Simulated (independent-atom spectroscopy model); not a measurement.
# Electron backscattering and penetration of Sc₂Te₃

Material: Sc₂Te₃, density 5.156 g/cm³ (from a DFT-relaxed cell). Simulated by single-scattering Monte Carlo in a thick homogeneous target (6000 tracks per energy, so values carry statistical noise): Dirac partial-wave elastic cross sections of free atoms and continuous slowing down by the Joy-Luo formula, without straggling or secondary electrons. Tracks are followed down to 3 % of the beam energy or 100 eV, whichever is larger.

Input settings:

```yaml
task: "sem"
elements: ["Sc", "Te"]
counts: [2, 3]
density: 5.156   # g/cm^3
beam_energy: [2, 25, 30]   # keV
tilt: 30   # deg
```

Beam tilt 30° from the normal.

| beam (keV) | backscatter coefficient | mean exit energy / beam energy | depth holding 99 % of tracks (nm) | median deposition depth (nm) | radius holding 90 % of exits (nm) |
| --- | --- | --- | --- | --- | --- |
| 2 | 0.40 | 0.71 | 57 | 16 | 28 |
| 25 | 0.43 | 0.74 | 2600 | 760 | 1500 |
| 30 | 0.43 | 0.76 | 3500 | 1000 | 2000 |

Run: 2.2 s of CPU time on 1 thread of Intel(R) Xeon(R) Processor @ 2.60GHz (shared host), peak memory 0.87 GiB.
